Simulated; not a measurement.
Values for one crystal, relaxed and computed with plane-wave PAW PBEsol; other levels are named.

| Item | Result |
|---|---|
| Volume per atom | 10.07 Å³ |
| Electronic character | metallic (no gap) |
| Density of states at the Fermi level | 0.33 states/eV per atom (mean over ±0.08 eV) |
| Formation energy from the elements (no fitted shifts) | -0.41 eV/atom |

Which of these materials gives this?
A) Ti3AlC, anti-perovskite
B) BW, rock salt
C) AlCrB, Cmcm (Al on 4c, B on 4c, Cr on 4c)
D) B2Ir, P6/mmm (Ir on 1a, B on 2d)

C, AlCrB, Cmcm (Al on 4c, B on 4c, Cr on 4c)

The start of the workflow was typed in or built on a structure type; neither database checked (COD, Materials Project) lists it. Whether it is the stable phase at ambient conditions was not checked. Symmetry was held in the PBEsol relaxation; its stability against distortions is not shown here. The workflow began spin-polarised and lost its moments. The references are the lowest solids computed at this level, not always the standard phases.

Potentials: the earlier of the program's two PAW sets. The files were generated under PBE; for other functionals the program regenerates the frozen cores, and for LDA and PBEsol the local potential too.
